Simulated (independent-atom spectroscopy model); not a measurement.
Angle-resolved photoemission from 15 nm Ta on Si

Model calculation of the angle-resolved photoelectron peak ratio of a uniform film on a substrate, with effective attenuation lengths from TPP-2M inelastic mean free paths (nominal band gaps) corrected for elastic scattering by the single-scattering albedo, Dirac-Hartree-Slater cross sections, magic-angle geometry in the dipole approximation. Angles are from the surface normal. Film Ta (16.64 g/cm³) on Si (2.33 g/cm³), photon energy 5414.7 eV, peaks Ta 3d5/2 (film) and Si 1s (substrate).

Attenuation lengths: 3.69 nm for the film peak in the film, 3.60 nm for the substrate peak in the film and 6.42 nm in the substrate.

The ratio is R = R∞·[1 − exp(−d/(L_f cos θ))]/exp(−d/(L_s cos θ)), with L_f and L_s the first two lengths and R∞ = 2.207 the ratio of the bulk signals, which holds the third.

| emission angle (°) | film/substrate ratio |
| --- | --- |
| 0 | 141 |
| 10 | 150 |
| 20 | 184 |
| 30 | 270 |
